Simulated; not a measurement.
Al3GaN4 in space group P3m1 (No. 156; Pearson symbol hP8) under volume change, PBEsol in a plane-wave PAW code, shape and atoms relaxed at each volume.

```tsv
V (Å³/atom)	E − E(relaxed) (meV/atom)	P (GPa)	gap on the k-mesh (eV)
9.730	62.6	22.52	3.98
10.051	(withheld)	(withheld)	(withheld)
10.372	6.3	6.41	3.50
10.692	0.0	0.00	3.28
11.013	5.7	-5.52	3.06
11.334	(withheld)	(withheld)	(withheld)
11.655	46.3	-14.35	2.66
```

Task: Fill in the missing entries.

Result: 
- 10.051, E − E(relaxed) (meV/atom): 26.4
- 10.051, P (GPa): 13.86
- 10.051, gap on the k-mesh (eV): 3.74
- 11.334, E − E(relaxed) (meV/atom): 21.6
- 11.334, P (GPa): -10.27
- 11.334, gap on the k-mesh (eV): 2.86

Task: What does a third-order Birch–Murnaghan fit give for V₀, B₀ and B′?

Result: V₀ = 10.69 Å³/atom, B₀ = 198 GPa, B′ = 4.0.

Task: How does the gap respond to pressure near equilibrium?

Result: dE_g/d ln V ≈ -7.3 eV, so dE_g/dP = −(dE_g/d ln V)/B₀ ≈ 37 meV/GPa (for the gap sampled on this mesh).

The start of the workflow was typed in or built on a structure type; neither database checked (COD, Materials Project) lists it. Whether it is the stable phase at ambient conditions was not checked. The PBEsol relaxation kept the symmetry of its start; whether a distortion lowers the energy is not shown. Spin–orbit coupling is left out wherever it is not named.

Potentials: the earlier of the program's two PAW sets. The files were generated under PBE; for other functionals the program regenerates the frozen cores, and for LDA and PBEsol the local potential too.
